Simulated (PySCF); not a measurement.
A molecule has these computed properties:

| Quantity | Value |
|---|---|
| dipole moment (PBE0/def2-TZVP, PySCF; gas phase, geometry PBE-D3(BJ)/def2-SVP) | 4.23 D |
| orbital gap (PBE0/def2-TZVP, PySCF; gas phase, geometry PBE-D3(BJ)/def2-SVP) | 8.03 eV |
| highest occupied level (PBE/def2-TZVP, PySCF; gas phase, geometry PBE-D3(BJ)/def2-SVP) | -7.38 eV |
| dipole moment (PBE/def2-TZVP, PySCF; gas phase, geometry PBE-D3(BJ)/def2-SVP) | 4.11 D |
| highest occupied level (PBE0/def2-TZVP, PySCF; gas phase, geometry PBE-D3(BJ)/def2-SVP) | -9.02 eV |
| mean static polarisability (PBE/def2-TZVP, PySCF; gas phase, geometry PBE-D3(BJ)/def2-SVP) | 66.2 bohr³ |
| mean static polarisability (PBE0/def2-TZVP, PySCF; gas phase, geometry PBE-D3(BJ)/def2-SVP) | 62.3 bohr³ |
| orbital gap (PBE/def2-TZVP, PySCF; gas phase, geometry PBE-D3(BJ)/def2-SVP) | 5.44 eV |

Q: Identify it.
A. C4H5NS (SMILES Cc1cscn1)
B. C2H7F2InO (SMILES COC.[F][InH][F])
C. C5H10O (SMILES C[C@H](O)C1CC1)
D. H3InOS2 (SMILES [OH][In]([SH])[SH])

A: B, C2H7F2InO (SMILES COC.[F][InH][F]). The others differ: C4H5NS (SMILES Cc1cscn1) has dipole moment 1.25 D (PBE0/def2-TZVP, PySCF) and dipole moment 1.22 D (PBE/def2-TZVP, PySCF); H3InOS2 (SMILES [OH][In]([SH])[SH]) has orbital gap 3.51 eV (PBE/def2-TZVP, PySCF; gas phase, geometry B3LYP-D3(BJ)/def2-SVP) and highest occupied level -6.39 eV (PBE/def2-TZVP, PySCF; gas phase, geometry B3LYP-D3(BJ)/def2-SVP); C5H10O (SMILES C[C@H](O)C1CC1) has highest occupied level -6.06 eV (PBE/def2-TZVP, PySCF; gas phase, geometry PBE0-D3(BJ)/def2-SVP) and orbital gap 6.42 eV (PBE/def2-TZVP, PySCF; gas phase, geometry PBE0-D3(BJ)/def2-SVP).
